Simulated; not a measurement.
The relaxed structure here is a generated cell of NbAs: the first start was made by placing the elements on the sites of a structure type, and the end was not matched to a known phase here, so it may be hypothetical.

A relaxed structure of NbAs. All values below come from PBEsol (plane waves to 420 eV, PAW, scalar-relativistic).

```xyz
4
Lattice="-1.8164 1.8164 5.1691 1.8164 -1.8164 5.1691 1.8164 1.8164 -5.1691" Properties=species:S:1:pos:R:3 pbc="T T T"
Nb     0.0000     1.8164     2.5846
As     0.0000     0.0000     5.1691
As     1.8164     0.0000     2.5846
Nb     0.0000     0.0000     0.0000
```

Q: Find the space group and the Wyckoff positions (tolerance 0.01 Å).

A: Space group I4₁/amd, origin choice 1 (No. 141); a = b = 3.633 Å, c = 10.338 Å, α = β = γ = 90.00°

```tsv
atom	site	symmetry	x	y	z
Nb	4a	-4m2	0.0000	0.0000	0.0000
As	4b	-4m2	0.0000	0.0000	0.5000
```

This is the AFLOW prototype AB_tI8_141_a_b ("40", as in NbP).

Q: Give the shortest distances between elements (the closest pairs, up to four, under 3.6 Å).

A: As–Nb 2.57 Å; As–As 3.16 Å; Nb–Nb 3.16 Å.

```json
{
  "volume_per_atom": "17.05 Å³",
  "band_gap": "no gap (metallic)",
  "Density of states at the Fermi level": "about 0.92 states/eV/atom (0.05 eV Fermi–Dirac broadening, 18×18×18 k-mesh)"
}
```

No spin polarisation in the result.

The run could not lose the symmetry of its start: the end is stationary, and may be a saddle point rather than a minimum.

It was reached from a disturbed copy of a I4₁md (No. 109) cell, against which it lies +0.52 eV/atom.
